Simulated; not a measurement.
Input:

Input:
```yaml
crystal:
  lattice:
    - [-1.8691662352, 1.8691662352, 4.1230947318]
    - [1.8691662352, -1.8691662352, 4.1230947318]
    - [1.8691662352, 1.8691662352, -4.1230947318]
  atoms:
    - { symbol: Al, position: [0.5, 0.5, 0.0] }
    - { symbol: Al, position: [0.75, 0.25, 0.5] }
    - { symbol: Al, position: [0.25, 0.75, 0.5] }
    - { symbol: V, position: [0.0, 0.0, 0.0] }
kpoints:
  mp_grid: { grid: [15, 15, 15] }
basis: { xc_grid: 2 }
hamiltonian:
  xc: pbesol
  pseudopotentials: { kind: paw }
scf:
  occupations: { method: gaussian, width: 0.1 }
relax:
  f_tol: 0.002
  max_steps: 60
  cell: { stress_tol: 0.015 }
output: { eigenvalues: true }
```

Output (shortened):

```
Pseudopotential: Al, paw, valence charge 3
Pseudopotential: V, paw, valence charge 13
Functional definition: PBEsol
Crystal: 4 atoms, lattice volume = 57.621 Å³
Basis set: ecut = 420 eV, 1097 PW (Γ), exchange–correlation on 72×72×72 points (8 copies of the dense FFT grid, shifted against one another)
Bands: 15, of which v1, the nominal top of the filled ones, is band 11 counted from 1 (10 counted from 0)
Symmetry: 16 space group operations
Space group: I4/mmm (ITA 139), of the structure as read, at distance tolerance 3.9e-5 Å
k-points: 288 of 3375
SCF iter   1: F=—  HF=-4460.053697 eV  |F-HF|=—  |Δ(HF+E_count)|=         —  Δρ=3.81e-3  dr2=1.26e-2  ethr=1.77e-3  ⟨swp⟩=5.4  Hψ=23743  notcnv=0
preconditioner: auto → Kerker (q_TF=auto, 2.324 Å⁻¹)
SCF iter   2: F=—  HF=-4460.052579 eV  |F-HF|=—  |Δ(HF+E_count)|=   1.12e-3  Δρ=1.94e-3  dr2=3.08e-3  ethr=5.73e-5  ⟨swp⟩=1.0  Hψ=6624  notcnv=0
SCF iter   3: F=—  HF=-4460.052043 eV  |F-HF|=—  |Δ(HF+E_count)|=   5.36e-4  Δρ=3.16e-4  dr2=1.27e-4  ethr=1.40e-5  ⟨swp⟩=2.6  Hψ=6314  notcnv=0
SCF iter   4: F=—  HF=-4460.052016 eV  |F-HF|=—  |Δ(HF+E_count)|=   2.69e-5  Δρ=9.93e-5  dr2=6.93e-6  ethr=5.79e-7  ⟨swp⟩=2.3  Hψ=5726  notcnv=0
SCF iter   5: F=—  HF=-4460.052018 eV  |F-HF|=—  |Δ(HF+E_count)|=   2.39e-6  Δρ=1.71e-5  dr2=1.53e-7  ethr=3.15e-8  ⟨swp⟩=2.0  Hψ=6068  notcnv=0
SCF iter   6: F=-4460.052018 eV  HF=-4460.052018 eV  |F-HF|=5.94e-9  |Δ(HF+E_count)|=   4.12e-8  Δρ=4.91e-6  dr2=8.41e-9  ethr=4.55e-10  ⟨swp⟩=4.7  Hψ=16451  notcnv=0
SCF 1 converged in 6 iterations: F = -4460.052018 eV  dr2 = 8.41e-9
relax step   1: F+E_penalty+E_count = -4460.05201809 eV  Δ(F+E_penalty+E_count) = +0.000e0 eV  max|allowed force component| = 9.107e-18 eV/Å  Δτ_max = 0.0000 Å  P = -0.008 GPa  Ω = 57.621 Å³  (6 SCF iters, dr2 threshold 1.00e-7 eV, accepted)
Crystal: 4 atoms, lattice volume = 57.621 Å³
iter 1 solved again at ethr=1.70e-7 eV; its pass at ethr=3.10e-3 eV (dr2=3.73e-5 eV) is discarded
SCF iter   1: F=—  HF=-4460.052014 eV  |F-HF|=—  |Δ(HF+E_count)|=         —  Δρ=4.90e-6  dr2=8.21e-9  ethr=1.70e-7  ⟨swp⟩=2.6  Hψ=34051  notcnv=0
preconditioner: auto → Kerker (q_TF=auto, 2.324 Å⁻¹)
SCF iter   2: F=—  HF=-4460.052018 eV  |F-HF|=—  |Δ(HF+E_count)|=   3.95e-6  Δρ=2.35e-6  dr2=2.80e-9  ethr=3.73e-11  ⟨swp⟩=2.2  Hψ=6778  notcnv=0
SCF iter   3: F=—  HF=-4460.052018 eV  |F-HF|=—  |Δ(HF+E_count)|=  7.25e-10  Δρ=6.72e-7  dr2=2.79e-10  ethr=1.27e-11  ⟨swp⟩=2.3  Hψ=5993  notcnv=0
SCF iter   4: F=—  HF=-4460.052018 eV  |F-HF|=—  |Δ(HF+E_count)|=  6.91e-11  Δρ=1.30e-7  dr2=1.01e-11  ethr=1.27e-12  ⟨swp⟩=2.5  Hψ=6240  notcnv=0
iter 5 did not close the SCF: its close was put off for the readings that it lacked (scf_convergence_deferred on its scf_iter line)
SCF iter   5: F=-4460.052018 eV  HF=-4460.052018 eV  |F-HF|=9.09e-13  |Δ(HF+E_count)|=  3.64e-12  Δρ=2.28e-8  dr2=4.71e-13  ethr=1.00e-12  ⟨swp⟩=1.0  Hψ=4320  notcnv=0
iter 6 did not close the SCF: its close was put off for the readings that it lacked (scf_convergence_deferred on its scf_iter line)
SCF iter   6: F=-4460.052018 eV  HF=-4460.052018 eV  |F-HF|=9.09e-13  |Δ(HF+E_count)|=    0.00e0  Δρ=5.97e-9  dr2=3.43e-14  ethr=1.00e-12  ⟨swp⟩=1.0  Hψ=4320  notcnv=0
iter 7 did not close the SCF: its close was put off for the readings that it lacked (scf_convergence_deferred on its scf_iter line)
SCF iter   7: F=-4460.052018 eV  HF=-4460.052018 eV  |F-HF|=9.09e-13  |Δ(HF+E_count)|=  9.09e-13  Δρ=1.93e-9  dr2=2.89e-15  ethr=1.00e-12  ⟨swp⟩=1.0  Hψ=4320  notcnv=0
iter 8 did not close the SCF: its close was put off for the readings that it lacked (scf_convergence_deferred on its scf_iter line)
SCF iter   8: F=-4460.052018 eV  HF=-4460.052018 eV  |F-HF|=1.82e-12  |Δ(HF+E_count)|=  9.09e-13  Δρ=4.61e-10  dr2=1.17e-16  ethr=1.00e-12  ⟨swp⟩=1.0  Hψ=4320  notcnv=0
SCF iter   9: F=-4460.052018 eV  HF=-4460.052018 eV  |F-HF|=0.00e0  |Δ(HF+E_count)|=  1.82e-12  Δρ=8.56e-11  dr2=5.46e-18  ethr=1.00e-12  ⟨swp⟩=1.0  Hψ=9793  notcnv=0
SCF 2 converged in 9 iterations: F = -4460.052018 eV  dr2 = 5.46e-18
relax step   2: F+E_penalty+E_count = -4460.05201810 eV  Δ(F+E_penalty+E_count) = -2.388e-9 eV  max|allowed force component| = 3.036e-18 eV/Å  Δτ_max = 0.0000 Å  P = -0.008 GPa  Ω = 57.621 Å³  stress off target by 1.10e-2 GPa  SCF on the basis re-selected at …
basis re-selected at this cell: Δ(F+E_penalty+E_count) = -2.388e-9 eV, ΔP = +0.000 GPa vs the last step
the relaxation is at rest under the 16 symmetry operations that the run kept from its start: a minimum is not shown …
SCF converged after 9 iterations
Stability not checked: this state was not tested for a lower state beside it, because too few of the mixer's solves of this state at the end of the SCF gave a …
Free energy (F): -4460.052018 eV
Harris-Foulkes:  -4460.052018 eV  (|F-HF|=0.00e0)
Internal energy: -4460.047639 eV  (E = F + TS)
E sigma→0 (E₀):  -4460.049829 eV
Entropy (-TS):   -0.004379 eV (-1.095 meV/atom)
Fermi energy:    10.709288 eV
--- Per-component energies (eV) ---
  E_band       = -169.214534
  E_kinetic    = 409.957812
  E_local      = -1510.746582  (includes V_loc(G=0)·N_el)
  E_nonlocal   = -10.897251
  E_hartree    = 704.071144
  E_xc         = -249.670152
  E_vxc        = -254.830497  (∫ρ·V_xc dr)
  E_paw        = -2452.536501  (= ΣΔE_a)
  E_vpaw       = -210.840556  (= ΣTr[D̂ρ^β])
  E_aug_tail   = 0.000252  (compensation charges beyond the density's cutoff)
  E_ewald      = -1350.433457
  E_core_change = 0.207096  (= ΣΔE_core)
  E_smearing   = -0.004379  (= −TS)
  E_closure    = 0.000000  (closes the sum)
  Σ components = -4460.052018   (vs F -4460.052018, Δ=0.00e0)
  [band-id]    e_kinetic+e_local+e_nonlocal+2·e_hartree+e_vxc+e_vpaw+e_augmentation_tail = -169.214534   (vs E_band -169.214534, Δ=1.09e-7)
--- Forces (eV/Å), atoms counted from 1 ---
  atom   1  Al     0.00000000     0.00000000     0.00000000
  atom   2  Al     0.00000000     0.00000000     0.00000000
  atom   3  Al     0.00000000     0.00000000     0.00000000
  atom   4  V      0.00000000     0.00000000     0.00000000
  max |Σ_I F_I| component: 1.73e-18 eV/Å
--- Stress (GPa, compression-positive) ---
       -0.010964       0.000000       0.000000
        0.000000      -0.010964       0.000000
        0.000000       0.000000      -0.001527
  P = ⅓ Tr σ = -0.0078 GPa (-0.078 kbar)
--- Band table (eV; the first three rows and the last of 288) ---
  k-point 0: bands = ["-52.9467", "-26.9942", "-26.9942", "-26.8099", "-0.1701", "7.5723", "7.7476", "8.6460", "8.9664", "8.9664", "10.6988", "12.1202", "12.1202", "12.5450", "13.4663"]
  k-point 1: bands = ["-52.9466", "-26.9950", "-26.9949", "-26.8098", "-0.0736", "7.6509", "7.6627", "8.5611", "8.7247", "9.0155", "10.4046", "12.1161", "12.1558", "12.2484", "13.3695"]
  k-point 2: bands = ["-52.9464", "-26.9973", "-26.9969", "-26.8095", "0.2142", "7.4546", "7.8726", "8.1636", "8.3491", "9.1049", "9.6962", "11.9222", "12.1385", "12.2027", "13.3020"]
  k-point 287: bands = ["-52.9466", "-26.9952", "-26.9943", "-26.8118", "1.6574", "2.5055", "7.8680", "9.1456", "9.3602", "10.2471", "10.6215", "10.6691", "10.8603", "13.3518", "15.1927"]
--- Relaxed structure (1 steps of the walk, 1 accepted, 1 SCFs on fresh bases) ---
  F+E_penalty+E_count = -4460.05201810 eV   max|allowed force component| = 3.036e-18 eV/Å   (the final SCF, on the basis selected at the relaxed cell)
  cell:  # Å, volume = 57.6208 Å³
    - [-1.8691662352, 1.8691662352, 4.1230947318]
    - [1.8691662352, -1.8691662352, 4.1230947318]
    - [1.8691662352, 1.8691662352, -4.1230947318]
  atoms:
    - { symbol: Al, position: [0.49999999999999994, 0.49999999999999994, 0.0] }
    - { symbol: Al, position: [0.75, 0.24999999999999994, 0.49999999999999994] }
    - { symbol: Al, position: [0.24999999999999994, 0.75, 0.49999999999999994] }
    - { symbol: V, position: [0.0, 0.0, 0.0] }
```

Cost: about 60 core-seconds (a rough figure) on shared cores.

The first step of the workflow began from a Materials Project structure, measured or hypothetical; the Crystallography Open Database copy checked does not list it. Its standing as an ambient phase is unchecked. Symmetry was held in the PBEsol relaxation; its stability against distortions is not shown here. No spin polarisation was allowed.

Potentials: the later of the program's two PAW sets.

The program is a plane-wave DFT code.
